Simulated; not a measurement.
InAs in space group Pa-3 (No. 205; In on 8c, As on 8c) at seven volumes, DFT-r²SCAN with PAW potentials, shape and atoms relaxed at each. One row is withheld.

```csv
V (Å³/atom),P (GPa)
23.742,?
24.524,3.99
25.307,1.82
26.090,0.00
26.873,-1.53
27.655,-2.80
28.438,-3.90
```

**Question.** Fit the shown pressures and predict the withheld one.

**Answer.** Third-order Birch–Murnaghan: P = (3/2)B₀(x^(7/2) − x^(5/2))[1 + (3/4)(B′ − 4)(x − 1)] with x = (V₀/V)^(2/3). Least squares on the six rows gives V₀ = 26.091 Å³/atom, B₀ = 55.51 GPa, B′ = 4.78. At V = 23.742, x = 1.0649 and P = 6.57 GPa. The run itself gave 6.57 GPa.

The workflow started from a Materials Project entry (that database holds measured and hypothetical structures alike); the Crystallography Open Database copy checked does not list it. It is not the phase usual at ambient conditions (space group No. 216). Symmetry was held in the r²SCAN relaxation; its stability against distortions is not shown here.

Potentials: the later of the program's two PAW sets.
